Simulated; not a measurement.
**Relaxing SiBi**

The calculation used an electronic-structure code, DFT PBE, scalar-relativistic, plane waves, PAW. Run with 420 eV cutoff, 12×12×12 k-mesh, Gaussian smearing of 0.10 eV, no spin polarisation.

What was changed in GeSb: Ge → Si, Sb → Bi on all its sites, cell and atoms relaxed.

Spin–orbit coupling is left out, which can shift energies with elements as heavy as these.

Input:

```yaml
crystal:
  lattice:
    - [0.0, 2.9116710239, 2.9116710239]
    - [2.9116710239, 0.0, 2.9116710239]
    - [2.9116710239, 2.9116710239, 0.0]
  atoms:
    - { symbol: Si, position: [0.0, 0.0, 0.0] }
    - { symbol: Bi, position: [0.5, 0.5, 0.5] }
basis:
  ecutwfc: 420
kpoints:
  mp_grid: { grid: [12, 12, 12] }
hamiltonian:
  xc: pbe
scf:
  occupations: { method: gaussian, width: 0.1 }
output:
  forces: true
  stress: true
  eigenvalues: true
relax:
  adjacent_minimum: "off"
  f_tol: 0.01
  max_steps: 60
  cell: { stress_tol: 0.1 }
```

F is the free energy. Steps run on the plane waves of an earlier cell, but the last one, and at times one on the way, on a freshly chosen basis, so a repeated geometry can differ a little in energy.

Steps:

| step | F − F(1) (eV) | largest force component (eV/Å) | V (Å³/atom) | P (GPa) |
| --- | --- | --- | --- | --- |
| 1 | 0.0000 | 0.000 | 24.685 | 1.85 |
| 2 | -0.0034 | 0.000 | 25.936 | -1.21 |
| 3 | -0.0078 | 0.000 | 25.427 | -0.07 |
| 4 | -0.0080 | 0.000 | 25.427 | -0.07 |

Relaxed structure:

```yaml
crystal:
  lattice:
    - [0.00000, 2.94057, 2.94057]
    - [2.94057, 0.00000, 2.94057]
    - [2.94057, 2.94057, 0.00000]
  atoms:
    - { symbol: Si, position: [0.00000, 0.00000, 0.00000] }
    - { symbol: Bi, position: [0.50000, 0.50000, 0.50000] }
```

Symmetry: Fm-3m, No. 225, cubic system. Conventional cell: a = 5.881 Å, b = 5.881 Å, c = 5.881 Å, α = 90.00°, β = 90.00°, γ = 90.00°. Si (site symmetry m-3m) has 6 Bi at 2.94 Å as nearest neighbours. Around Bi (site symmetry m-3m) lie 6 Si at 2.94 Å.

The run converged. The run took about 19 core-seconds.